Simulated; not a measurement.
## Calculated with an electronic-structure code: TiP, settings compared

The command:

```bash
dft run input.yaml --threads 1 --pin off --max-ram 2560MiB --backend cpu --events-out ev --progress --plain --runs-dir out
```

Input:

```yaml
crystal:
  lattice:
    - [2.81456207, 2.81456207, 0.0]
    - [-2.81456207, 2.81456207, 0.0]
    - [0.0, 0.0, 5.62912414]
  atoms:
    - { symbol: Ti, position: [0.0, 0.0, 0.0] }
    - { symbol: Ti, position: [0.5, 0.5, 0.5] }
    - { symbol: P, position: [0.5, 0.0, 0.25] }
    - { symbol: P, position: [0.0, 0.5, 0.75] }
kpoints:
  mp_grid: { grid: [5, 5, 3], shift: [0, 0, 0] }
magnetization:
  spin_polarized: true
scf:
  occupations: { method: fermi_dirac }
hamiltonian:
  pseudopotentials: { kind: paw }
  xc: r2scan
basis:
  ecutwfc: 500
output:
  forces: true
  stress: true
  eigenvalues: true
```

Origin of the cell: a known structure type with other elements, at an estimated volume, so it need not be a known compound.

The smearing width isn't typed, so it takes its default of 0.1 eV.

Output of this run (shortened):

```
band count auto-derived: 24, from the close of a first SCF at 23 (N_el = 34.0; filled up to band 17; 21 by the electrons, moments and atoms)
Pseudopotentials: kind: paw
Pseudopotential: Ti, paw, valence charge 12, recommended cutoff 500 eV (meta_gga), Ti.paw
Pseudopotential: P, paw, valence charge 5, recommended cutoff 500 eV (meta_gga), P.paw
Functional definition: r2SCAN
  exchange = r2scan_x(k0 = k0, k1 = k1, a1 = a1)
  correlation = r2scan_c
Crystal: 4 atoms, lattice volume = 89.185 Å³
Basis set: ecut = 500 eV, 2277 PW (Γ), exchange–correlation on 120×120×180 points (64 copies of the dense FFT grid, shifted against one another)
Bands: 23, of which v1, the nominal top of the filled ones, is band 17 counted from 1 (16 counted from 0)
Symmetry: 16 space group operations
[… 8 lines left out …]
Initial density: superposition of atomic densities (chi_scale 0.1, normalization cell, long waves kept (reshape's long-wave potential 0.00 eV rms))
Functional: x = r2scan, c = r2scan; τ floored in thin density (d = 2e-4 eV/Å³)
SCF iter   1: F=—  HF=-6529.660303 eV  Δρ=2.35e-2  dr2=2.42e0  dr2_τ=1.85e-2  dr2_m=0.00e0  M=0.000 μB ∫|m|=0.000 μB
SCF iter   2: F=—  HF=-6527.193832 eV  Δρ=4.62e-2  dr2=7.71e-1  dr2_τ=7.81e-2  dr2_m=1.23e0  M=3.149 μB ∫|m|=3.149 μB
SCF iter   3: F=—  HF=-6529.373198 eV  Δρ=2.04e-2  dr2=8.77e-1  dr2_τ=1.15e-2  dr2_m=1.04e-1  M=1.837 μB ∫|m|=1.984 μB  defer=12
SCF iter   4: F=—  HF=-6529.420866 eV  Δρ=1.62e-2  dr2=5.31e-1  dr2_τ=3.00e-3  dr2_m=6.42e-2  M=1.748 μB ∫|m|=1.944 μB
SCF iter   5: F=—  HF=-6529.592586 eV  Δρ=7.03e-3  dr2=3.91e-2  dr2_τ=1.59e-3  dr2_m=1.61e-2  M=1.250 μB ∫|m|=1.571 μB
[… 5 lines left out …]
SCF iter  11: F=—  HF=-6529.644594 eV  Δρ=1.19e-4  dr2=3.61e-5  dr2_τ=3.18e-7  dr2_m=2.05e-6  M=0.032 μB ∫|m|=0.038 μB
SCF iter  12: F=—  HF=-6529.644613 eV  Δρ=2.66e-5  dr2=2.97e-6  dr2_τ=2.34e-8  dr2_m=0.00e0  M=0.000 μB ∫|m|=0.000 μB
SCF iter  13: F=—  HF=-6529.644617 eV  Δρ=1.68e-5  dr2=1.53e-6  dr2_τ=1.05e-8  dr2_m=0.00e0  M=0.000 μB ∫|m|=0.000 μB
SCF iter  14: F=—  HF=-6529.644618 eV  Δρ=1.70e-5  dr2=1.37e-6  dr2_τ=1.66e-8  dr2_m=0.00e0  M=0.000 μB ∫|m|=0.000 μB
SCF iter  15: F=-6529.644618 eV  HF=-6529.644618 eV  Δρ=2.59e-6  dr2=2.93e-8  dr2_τ=2.34e-10  dr2_m=0.00e0  M=0.000 μB ∫|m|=0.000 μB
SCF 2 converged in 2 iterations: F = -6529.644618 eV  dr2 = 2.15e-8
SCF converged after 17 iterations (15 of them on 23 bands)
Magnetization: 0.0000 μB (17.0000 up, 17.0000 down)
Absolute magnetization: 0.0000 μB (∫|ρ↑−ρ↓|)
Spin contamination: 0.0000 ħ² per cell (⟨S²⟩ above its minimum at these occupations)
Per-site moments (μB) at R_I (Å): [(0.0, 1.005461), (0.0, 1.005461), (0.0, 1.005461), (0.0, 1.005461)]
Free energy (F): -6529.644618 eV
Harris-Foulkes:  -6529.644618 eV  (|F-HF|=1.44e-8)
Internal energy: -6529.510049 eV  (E = F + TS)
E sigma→0 (E₀):  -6529.577334 eV
Entropy (-TS):   -0.134569 eV (-33.642 meV/atom)
Fermi energy:    7.651661 eV
--- Per-component energies (eV) ---
  E_band       = -483.482627
  E_kinetic    = 680.867633
  E_local      = -2493.576889  (includes V_loc(G=0)·N_el)
  E_nonlocal   = 82.666312
  E_hartree    = 995.635421
  E_xc         = -301.261809
  E_vxc        = -393.386555  (∫ρ·V_xc dr)
  E_paw        = -3264.891443  (= ΣΔE_a)
  E_vpaw       = -375.230427  (= ΣTr[D̂ρ^β])
  E_aug_tail   = 0.000166  (compensation charges beyond the density's cutoff)
  E_vtau       = 23.907402  (kinetic-family band-sum trace: ∫τ·v_τ [+ j·A + Jᵃ·Aᵃ] dr)
  E_ewald      = -2228.260840
  E_core_change = -0.688599  (= ΣΔE_core)
  E_smearing   = -0.134569  (= −TS)
  Σ components = -6529.644618   (vs F -6529.644618, Δ=0.00e0)
--- Forces (eV/Å), atoms counted from 1 ---
  atom   1  Ti    -0.000000     0.000000    -0.000000
  atom   2  Ti    -0.000000     0.000000    -0.000000
  atom   3  P     -0.000000     0.000000    -0.000000
  atom   4  P      0.000000     0.000000     0.000000
  max |Σ_I F_I| component: 5.55e-17 eV/Å
--- Stress (GPa, compression-positive) ---
       -3.822297      -0.000000       0.000000
        0.000000      -3.822297      -0.000000
        0.000000      -0.000000      -4.108535
  P = ⅓ Tr σ = -3.9177 GPa (-39.177 kbar)
```

The same input was run again with these changes:

1. `scf.algorithm` default → direct_min; `basis.ecutwfc` 500 → "22.0 Ry"
2. `magnetization` { spin_polarized: true } → { spin_polarized: true } (starts: ferro); `basis.ecutwfc` 500 → "200 eV"; typed moments: Ti1 2, Ti2 3, P3 3, P4 1
3. `basis.ecutwfc` 500 → "800 eV"; `kpoints.mp_grid.grid` [5, 5, 3] → [8, 8, 4]

| run | end | SCF iterations | P (GPa) | max force component (eV/Å) | gap on mesh (eV) | moment (μB) | ΔE(σ→0) (meV/atom) |
| --- | --- | --- | --- | --- | --- | --- | --- |
| base | converged | 17 | -3.92 | 0.000 | none | 0.00 | 0 |
| 1 | converged | 12 | -3.74 | 0.000 | none | 0.00 | 74.40 |
| 2 | converged | 33 | -5.41 | 0.000 | none | 0.00 | 2860.44 |
| 3 | converged | 16 | -3.99 | 0.000 | none | 0.00 | -7.07 |

Energies are compared only where functional, datasets, charge and starting cell are the same.

Not properties of the system: run 1 (too coarse or loose: `basis.ecutwfc` = "22.0 Ry"), run 2 (too coarse or loose: `basis.ecutwfc` = "200 eV").

Caveats of the base run: no moments, though an odd count or open d shells may carry them; spin is on but no moment was typed; the k mesh is coarse if the cell is a metal.

Run 1: the cutoff lies below the datasets' advice.
Run 2: a starting moment was lost; the cutoff lies below the datasets' advice; typed moments were cut to what the open shells hold.

The base run took 20 s on 1 thread of Intel(R) Xeon(R) Platinum 8375C CPU @ 2.90GHz (Ice Lake), with other jobs on the host, peak memory 0.54 GiB, from the program's own first density.
